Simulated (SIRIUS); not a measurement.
Consider a self-consistent single point of SiC (F-43m, 8 atoms in the cell; from Materials Project mp-8062, changed as shown).

```xyz
8
Lattice="4.4411 0.0000 0.0000 0.0000 4.4411 0.0000 0.0000 0.0000 4.4411" Properties=species:S:1:pos:R:3 pbc="T T T"
Si     1.1103     1.1103     3.3308
Si     1.1103     3.3308     1.1103
Si     3.3308     1.1103     1.1103
Si     3.3308     3.3308     3.3308
C      0.0000     0.0000     0.0000
C      0.0000     2.2205     2.2205
C      2.2205     0.0000     2.2205
C      2.2205     2.2205     0.0000
```

All values come from this method and carry its errors: PBE, SSSP 1.1.2 efficiency PBE pseudopotentials (plane waves; SIRIUS).

SIRIUS settings:

| key | value |
|---|---|
| parameters.ngridk | 6 6 6 |
| parameters.xc_functionals | [XC_GGA_X_PBE, XC_GGA_C_PBE] |
| parameters.gk_cutoff | 8.062 1/bohr |
| parameters.pw_cutoff | 25.496 1/bohr |
| parameters.smearing | gaussian |
| parameters.smearing_width | 0.0001 Ha |
| potentials | SSSP 1.1.2 efficiency PBE pseudopotentials |
| parameters.electronic_structure_method | pseudopotential |
| parameters.num_bands | 20 |
| parameters.num_mag_dims | 0 |
| parameters.num_dft_iter | 100 |
| parameters.energy_tol | 1e-07 Ha |
| parameters.density_tol | 1e-06 |
| mixer.type | broyden2 |
| mixer.beta | 0.5 |
| mixer.use_hartree | true |

Results:

| Quantity | Value |
|---|---|
| Number of valence electrons | 32 |
| Number of bands | 20 |
| Number of k-points after the program's reduction | 20 |
| Number of plane waves (most at a k-point) | 5260 |
| Number of SCF iterations | 14 |
| FFT grid | 72 × 72 × 72 |
| Free energy E − TS | -1626.8033 eV |
| Gap on the k-point mesh | 1.41 eV |
| Pressure | -8.05 GPa |

Stress (GPa, positive for compression):
```
-8.05   0.00   0.00
 0.00  -8.05   0.00
 0.00   0.00  -8.05
```

Gaps are taken between levels on the mesh.

For comparison: a first run was changed to give this one (lattice scaled by 1.02), and from it to this one the free energy goes up by 8.7 meV/atom, the pressure goes from 4.08 to -8.05 GPa and the gap on the mesh goes from 1.354 to 1.407 eV.

The structure comes from a collection of computed structures, made at another level of theory; the collection holds predicted forms beside known ones.

Cost on one core: around 50 core-seconds (rough).
